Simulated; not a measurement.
SiS$_{2}$:
```cif
data_S8Si4
_chemical_formula_sum 'S8 Si4'
_space_group_name_H-M_alt 'Ibam'
_space_group_IT_number 72
_space_group_name_Hall '-I 2 2c'
_cell_length_a 6.38999
_cell_length_b 11.12627
_cell_length_c 5.59196
_cell_angle_alpha 90.000
_cell_angle_beta 90.000
_cell_angle_gamma 90.000
loop_
_space_group_symop_operation_xyz
  'x, y, z'
  '-x, -y, -z'
  '-x, -y, z'
  'x, y, -z'
  'x, -y, -z+1/2'
  '-x, y, z+1/2'
  '-x, y, -z+1/2'
  'x, -y, z+1/2'
  'x+1/2, y+1/2, z+1/2'
  '-x+1/2, -y+1/2, -z+1/2'
  '-x+1/2, -y+1/2, z+1/2'
  'x+1/2, y+1/2, -z+1/2'
  'x+1/2, -y+1/2, -z'
  '-x+1/2, y+1/2, z'
  '-x+1/2, y+1/2, -z'
  'x+1/2, -y+1/2, z'
loop_
_atom_site_label
_atom_site_type_symbol
_atom_site_symmetry_multiplicity
_atom_site_Wyckoff_symbol
_atom_site_fract_x
_atom_site_fract_y
_atom_site_fract_z
_atom_site_occupancy
S1 S 8 j 0.18087 0.10358 0.00000 1
Si1 Si 4 a 0.00000 0.00000 0.25000 1
```
(The calculation used a cell of 6 atoms; values per cell refer to that cell.)

Relaxed at zero pressure with PBE (plane waves, PAW).

Question: The volume is raised by 9 % and shape and atoms relax at that volume. What pressure results, and how do the axes share the change?

Answer: -0.1 GPa; a 4.4 %, b 4.3 %, c 0.0 %; the energy rises by 1 meV/atom.

Question: The gap sampled on the k-mesh is 3.11 eV before. And after?

Answer: 3.18 eV.

Question: Give the new structure.

Answer: 
Space group Ibam (No. 72); a = 6.6727 Å, b = 11.6082 Å, c = 5.5947 Å, α = 90.00°, β = 90.00°, γ = 90.00°

```
atom  site  symmetry       x       y       z
----  ----  --------  ------  ------  ------
S       8j       ..m  0.1731  0.0994  0.0000
Si      4a       222  0.0000  0.0000  0.2500
```

The phase is kept; no other phase was compared at this pressure.

The cell was relaxed with PBE under the symmetry of its start. The volume lies over 15 % above that of the usual cell of this phase: another minimum, or an error of the functional. A crystal of weakly bound chains computed without a dispersion correction: the cell and the soft elastic constants depend strongly on that.

Potentials: the later of the program's two PAW sets.
